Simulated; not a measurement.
RbAu (CsCl type, Pm-3m) at seven volumes, DFT-PBE with PAW potentials, scaled uniformly. One row is withheld.

| V (Å³/atom) | P (GPa) |
|---|---|
| 33.565 | 1.43 |
| 34.672 | 0.87 |
| 35.778 | ? |
| 36.885 | 0.00 |
| 37.991 | -0.33 |
| 39.098 | -0.61 |
| 40.205 | -0.85 |

Question: Fit the shown pressures and predict the withheld one.

Answer: P = (3/2)B₀(x^(7/2) − x^(5/2))[1 + (3/4)(B′ − 4)(x − 1)] with x = (V₀/V)^(2/3). Least squares on the six rows gives V₀ = 36.892 Å³/atom, B₀ = 12.1 GPa, B′ = 4.74. At V = 35.778, x = 1.0207 and P = 0.40 GPa. The run itself gave 0.40 GPa.

The workflow started from an entry of the Crystallography Open Database (COD, 293 K). Whether it is the stable phase at ambient conditions was not checked. The PBE relaxation kept the symmetry of its start; its stability against distortions is not shown here. Spin–orbit coupling is left out wherever it is not named.

Potentials: the later of the program's two PAW sets.
